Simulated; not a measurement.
**Formation energy of AcAs (antiNiAs structure)**

Computed with an electronic-structure code (plane waves, PAW, 600 eV cutoff): PBE, scalar-relativistic, no spin polarisation, 10×10×6 k-mesh, Gaussian smearing of 0.05 eV; PAW files: the program's generated set soft_2.

The structure was built from a prototype; whether the compound forms in it isn't claimed.

The structure is hexagonal, space group P6_3/mmc (No. 194). The conventional cell has a = 4.429 Å, b = 4.429 Å, c = 7.747 Å, α = 90.00°, β = 90.00°, γ = 120.00°. Ac (site symmetry -6m2) is surrounded by 6 As at 3.21 Å. Around As (site symmetry -3m) lie 6 Ac at 3.21 Å. (Shells end 15 % past the nearest neighbour.)

The elements were computed in their standard states with the same datasets, cutoff and functional (metals past bismuth relaxed, though not below 94.5 % of their measured volumes, the rest of the way estimated from pressure and bulk modulus). Absolute energies hang on the potentials; compare differences alone.

Energy of the relaxed cell (4 atoms, smearing extrapolated to zero): -41786.991 eV. Elements, in eV/atom: Ac -16034.583, As -4856.137.

Problem. What is the formation energy?

Solution. [-41786.991 − (2 × -16034.583 + 2 × -4856.137)] / 4 = -1.39 eV/atom, or -134 kJ per mole of atoms.

The value is for 0 K, without zero-point energy. A negative value shows stability against the elements alone, not against other compounds or structures.

Bader charges against formal ones: Ac +1.68 (+3), As −1.68 (−3). The cations give up 56 % of the formal charge; Bader charges stay under formal ones because the anions' density reaches into the cations' basins, the more so the higher the formal charge and the softer the anion.

Formal charges Ac³⁺, As³⁻ balance and leave closed shells on every ion, yet the run finds no gap: the anions' valence bands overlap the cations' empty bands by 0.3 eV on the mesh. Semilocal functionals make gaps too small, by up to about 1 eV in such compounds, so the real crystal may have a narrow gap or be a semimetal.

These numbers lack spin–orbit coupling.

Wall-clock times with 4 atoms in the input, where recorded: PBE fixed-volume relaxation (7 runs), 75 s to 2.4 min each; PBE single point, 2.3 min. They ran on 2 threads (processor not recorded). This isn't a like-for-like benchmark. The program was a development build.
